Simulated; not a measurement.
Crystals of one structure type (cubic perovskite) and one family of elements, relaxed and computed with an electronic-structure code at the HSE06 level (PAW).

```csv
crystal,V (Å³/atom),gap (eV)
CaTiO3,11.35,3.42
SrTiO3,11.81,3.36
BaTiO3,12.58,3.25
SrZrO3,14.16,4.89
BaHfO3,14.55,5.18
BaZrO3,14.73,?
```

Task: Fit a straight line to E_g against V and predict the withheld value.

Result: Least squares on the 5 shown rows: E_g = 0.613 × V + (-3.882), with a scatter of 0.31. For BaZrO3 this gives 5.15. The run itself gave 4.72, further from the line than the scatter. Volume alone doesn't set the gap: among the three titanates it falls as V grows, and the line rises because the zirconate and hafnate have both larger cells and wider gaps.

The titanates ran on a 5×5×5 k-mesh, which can't hold both Γ and R, where the band edges of these cubic perovskites lie. Gaps read on such a mesh come out too wide.

Not the usual ambient phase: BaTiO3, cubic perovskite. Standing as an ambient phase not checked: CaTiO3, cubic perovskite; SrZrO3, cubic perovskite. All cells were relaxed under the symmetry of their starts (and spin orders); stability against distortions was not tested throughout. Rows with no word on spin ran without spin polarisation. Spin–orbit coupling is left out wherever it is not named.

Potentials: the later of the program's two PAW sets.
